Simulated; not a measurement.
A starting guess for TiYS2:

```
CELL_PARAMETERS angstrom
      3.42000     0.00000     0.00000
     -1.71000     2.96181     0.00000
      0.00000     0.00000     6.42243
ATOMIC_POSITIONS crystal
  S  0.66667 0.33333 0.78215
  Ti 0.00000 0.00000 0.00000
  S  0.33333 0.66667 0.21785
  Y  0.00000 0.00000 0.50000
```

### Question
What pressure and largest force component does DFT-r²SCAN+D4 with PAW potentials find here?

### Answer
15.4 GPa and 0.44 eV/Å.

### Question
Cell and atoms are relaxed under the start's symmetry. What changes?

### Answer
The volume grows by 11.0 % and the energy changes by -82 meV/atom; space group P-3m1. Structure at the end of this first relaxation, on a coarse k-mesh:
```
CELL_PARAMETERS angstrom
      3.53178     0.00000     0.00000
     -1.76589     3.05861     0.00000
      0.00000     0.00000     6.68569
ATOMIC_POSITIONS crystal
  S  0.66667 0.33333 0.77843
  Ti 0.00000 0.00000 0.00000
  S  0.33333 0.66667 0.22157
  Y  0.00000 0.00000 0.50000
```

The cell is a constructed one: a structure type filled with these elements; neither database checked (COD, Materials Project) lists it. Its standing as an ambient phase is unchecked. The cell was relaxed with r²SCAN+D4 under the symmetry of its start; its stability against distortions is not shown here. No spin polarisation was allowed.

Potentials: the later of the program's two PAW sets.
